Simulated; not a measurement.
Li₂Se (anti-fluorite), relaxed and computed with several functionals (plane waves, PAW). Much of their spread follows the volume that each gives.

```
functional  V (Å³/atom)  B₀ by P(V) fit (GPa)
----------  -----------  --------------------
PBEsol            17.51                  35.1
LDA               16.67                  38.5
PBE               18.06                     ?
HSE06             17.72                  35.7
r²SCAN            17.87                  35.3
```

Fit a straight line to ln B₀ against ln V and predict the withheld value.

Least squares on the 4 shown rows: ln B₀ = -1.29 × ln V + (7.275), with a scatter of 1 %. For PBE this gives 34.5. The run itself gave 33.7, somewhat below the line, as PBEsol is too. PBE's volume lies beyond the fitted range, and four points fix the slope only loosely, so a miss of this size doesn't single out PBE.

All cells were relaxed under the symmetry of their starts (and spin orders); stability against distortions was not tested throughout. Spin–orbit coupling is left out wherever it is not named.

Potentials: the later of the program's two PAW sets.

The program is a plane-wave DFT code.
